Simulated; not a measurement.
## Relaxing an invented GaNiO3 structure

Computed with DFT PBE, scalar-relativistic, plane waves, PAW. Cutoff 420 eV, Gaussian smearing, Γ-centred meshes. Cell and atoms relax first on a coarse mesh, the cell is then made exact in the group found at 0.06 to 0.08 Å, and last on a converged mesh; the steps can't lower the symmetry of their start. Collinear spin, starting moments Ni 2.0 μB.

A trial structure of GaNiO3 was built thus: random cell by space group and Wyckoff sites (R3m, No. 160). The dimensions are guesses.

```cif
data_structure
_symmetry_space_group_name_H-M 'R3m:H'
_symmetry_Int_Tables_number 160
_cell_length_a 4.1789
_cell_length_b 4.1789
_cell_length_c 12.4336
_cell_angle_alpha 90.000
_cell_angle_beta 90.000
_cell_angle_gamma 120.000
_cell_volume 188.04
loop_
_atom_site_label
_atom_site_type_symbol
_atom_site_symmetry_multiplicity
_atom_site_Wyckoff_symbol
_atom_site_fract_x
_atom_site_fract_y
_atom_site_fract_z
_atom_site_occupancy
Ga1 Ga 3 a 0.66667 0.33333 0.04204 1
Ni1 Ni 3 a 0.66667 0.33333 0.20511 1
O1 O 3 a 0.33333 0.66667 0.09882 1
O2 O 3 a 0.00000 0.00000 0.10847 1
O3 O 3 a 0.33333 0.66667 0.26120 1
```

The zero of energy is the elements' standard structures at the same level (O₂ as a molecule); no fitted shifts are applied.

Question: Which structure results?

Answer: The symmetry stays R3m (No. 160). The volume per atom shrinks by 9.5 %, from 12.5 to 11.3 Å³. The shortest distance goes from 1.42 Å (Ga–O) to 1.85 Å (Ga–O). The ratio c/a of the conventional cell changes by a factor of 2.32. The end is written in a standard setting, so origin, axes and order of atoms can differ from the start's. Conventional cell: a = 3.052 Å, c = 21.108 Å. Ga has 4 O at 1.85–1.87 Å; Ni has 6 O at 1.95–2.05 Å; O on its first site has 3 Ga at 1.87 Å; around O on its second site lie 3 Ni at 1.95 Å; around O on its third site lie 1 Ga at 1.85 Å and 3 Ni at 2.05 Å.

```cif
data_structure
_symmetry_space_group_name_H-M 'R3m:H'
_symmetry_Int_Tables_number 160
_cell_length_a 3.0517
_cell_length_b 3.0517
_cell_length_c 21.1075
_cell_angle_alpha 90.000
_cell_angle_beta 90.000
_cell_angle_gamma 120.000
_cell_volume 170.24
loop_
_atom_site_label
_atom_site_type_symbol
_atom_site_symmetry_multiplicity
_atom_site_Wyckoff_symbol
_atom_site_fract_x
_atom_site_fract_y
_atom_site_fract_z
_atom_site_occupancy
Ga1 Ga 3 a 0.00000 0.00000 0.31567 1
Ni1 Ni 3 a 0.00000 0.00000 0.11951 1
O1 O 3 a 0.33333 0.66667 0.28640 1
O2 O 3 a 0.66667 0.33333 0.15959 1
O3 O 3 a 0.33333 0.66667 0.06986 1
```

Question: How does it come out in energy, and is it a metal?

Answer: The formation energy is −1.13 eV/atom. The gap on the 12×12×12 mesh of the 5-atom cell is 0 eV (a metal) and the net moment per atom is 0.20 μB. The moment by site is Ni 0.8; O 0.1 μB.

The last run used collinear spin and Gaussian smearing of 0.10 eV. No dispersion correction is applied, so the spacing and binding between layers, chains or molecules are poorly described. In such compounds of Ni a zero gap at this level may well be an artefact, since no Hubbard U is applied. The magnetic state reached may not be the lowest. A structure relaxed within its symmetry needn't be a true minimum. Another cell of the same search, in Pm, lies 31 meV/atom lower, so this cell isn't the stable form at this level. Site moments count only spheres around the atoms; the net moment includes the space between them.

Cost: 4 of the runs behind this (inputs of 5 atoms; 1 unconverged or failed) lasted 2.3 to 9.8 min of wall time each, on 1 to 4 threads of Arm Neoverse V2. Launch command of the longest: `dft run input.yaml --threads 1 --pin off --max-ram 2560MiB --backend cpu --events-out ev --progress --plain --runs-dir out`. The hosts were shared, and the program was a development build.
